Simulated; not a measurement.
# CmSe2 in the fluorite structure

Computed with an electronic-structure code (plane waves, PAW, 500 eV cutoff): r²SCAN, scalar-relativistic, collinear spin, Γ-centred 8×8×8 mesh, 0.05 eV Gaussian smearing. The datasets are the program's generated set soft_2.

```
CELL_PARAMETERS angstrom
0.00000 3.45470 3.45470
3.45470 0.00000 3.45470
3.45470 3.45470 0.00000
ATOMIC_POSITIONS crystal
Cm 0.00000 0.00000 0.00000
Se 0.25000 0.25000 0.25000
Se 0.75000 0.75000 0.75000
```

This is a trial structure; measured cells of the compound in the Crystallography Open Database are in space group P4/nmm.

Magnetic state: ferromagnetic, site spin moments Cm 6.68; Se -0.35 μB.

The run above is the reference. The same cell was run again with other input settings; several of them aren't fit for production, so the rows show the settings' effect and aren't properties of the material.

```tsv
keys changed	outcome	ΔE (meV/atom)	P (GPa)	gap on the mesh (eV)	cell moment (μB)	largest force component (eV/Å)	SCF iterations	rough core-seconds	new warnings
none (reference)	converged	0.0	0.0	metal	6.06	0.000	–	–	–
scf.occupations.method: "gaussian" → "methfessel_paxton"; scf.occupations.width: 0.05 → 0.3	converged	1.4	0.0	metal	6.08	0.000	24	80	given moment on shells
basis.ecutrho_ratio: 4 → 9; scf.occupations.width: 0.05 → 0.15; hamiltonian.pseudopotentials: {"kind": "nc"}	converged	–	-29.0	metal	6.00	0.000	21	100	cutoff below recommended
hamiltonian.pseudopotentials: {"kind": "paw", "source": "jth"}; crystal.symmetry: {"detect": false}	refused	–	–	–	–	–	0	0.1	–
kpoints.mp_grid.grid: [8, 8, 8] → [12, 12, 12]	converged	1.4	0.0	metal	6.12	0.000	18	130	given moment on shells
scf.convergence.dr2_threshold: 1e-05	converged	0.0	0.0	metal	6.06	0.000	16	40	force scf threshold loose; given moment on shells; stress scf threshold loose
```

ΔE is the energy with the smearing extrapolated to zero. It is left out where the change alters the Hamiltonian or the spin treatment. The varied runs start from atomic densities (corrected by the program's trained start where that serves), with the default search for lower states unless a row changes it, while the reference went on from a saved state, so a magnet may end in another state whatever the setting.

Question: What happens with these changes: hamiltonian.dispersion: "d4"?

Answer: outcome converged, P (GPa) -1.1, gap on the mesh (eV) metal, cell moment (μB) 6.06, largest force component (eV/Å) 0.000, SCF iterations 19, rough core-seconds 50, new warnings given moment on shells.

Question: What happens with these changes: basis.xc_grid: 4; scf.occupations.method: "gaussian" → "methfessel_paxton"; scf.occupations.width: 0.05 → 0.1?

Answer: outcome converged, ΔE (meV/atom) -0.1, P (GPa) 0.0, gap on the mesh (eV) metal, cell moment (μB) 6.05, largest force component (eV/Å) 0.000, SCF iterations 22, rough core-seconds 60, new warnings given moment on shells.

Other pseudopotential files need their own cutoff; where it is too low, pressure and moments show the cutoff and not the files.

The pair part of a dispersion correction pulls inward (a three-body part mostly pushes out), and in metals and ionic crystals with large ions it often overbinds.

1 further run (cut off, refused for memory, with changed atoms or starts, or in doubt) is left out.

Of the reference: Without a U the 5f levels of Cm lie too near the Fermi level, so their share of the states there, and what hangs on it, is overstated. Scalar-relativistic only: spin–orbit splittings of the heavy atoms' levels are missing. The run wasn't fully tested for a lower electronic state. Site moments are of spin, integrated over atomic spheres.

Hardware used for the timed runs behind this: 4 threads of Intel Xeon Platinum 8259CL (Skylake/Cascade Lake). The hosts were shared with other jobs. The program was a development build.
